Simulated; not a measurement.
## A decomposition energy, worked out: Ti3Si2

Level of theory: DFT PBE, scalar-relativistic, plane waves, PAW. Settings: cutoff 420 eV, Γ-centred meshes spaced at most about 0.3 Å⁻¹, and about 0.25 Å⁻¹ or finer for metals (2π included), Gaussian smearing. No spin polarisation.

The zero of energy is the elements' standard structures at the same level; no fitted shifts are applied.

All energies are static (0 K, no zero-point motion).

A trial structure of Ti3Si2 (reached from: Fe3Ge2 type (P-6m2); relaxed: space group P-6m2 (No. 187), a = 4.314 Å, c = 5.430 Å) has a formation energy of -0.231 eV/atom. At its composition the lowest mixture among the elements and 6 reference phases computed alike (others may be missing) consists of these:

```json
{"phase": "Ti5Si4 (P4_12_12)", "source": "Materials Project", "ΔE_f (eV/atom)": "-0.795"}
{"phase": "Ti5Si3 (P6_3/mcm)", "source": "COD", "ΔE_f (eV/atom)": "-0.775"}
```

Question: Write the balanced decomposition and find its energy per atom, per formula unit and per mole of formula units.

Answer: Balancing Ti and Si gives 5 Ti3Si2 → Ti5Si4 + 2 Ti5Si3. The left side holds 25 atoms, and the products take 9/25 (Ti5Si4) and 16/25 (Ti5Si3) of them. The mixture therefore lies at 9/25 × (-0.795) + 16/25 × (-0.775) = -0.782 eV/atom. The reaction energy is -0.782 − (-0.231) = -0.551 eV/atom. Times 5 atoms that is -2.755 eV per Ti3Si2, and times 96.485 it is -266 kJ per mole of Ti3Si2. Decomposition is downhill, so the trial structure is unstable against this mixture.
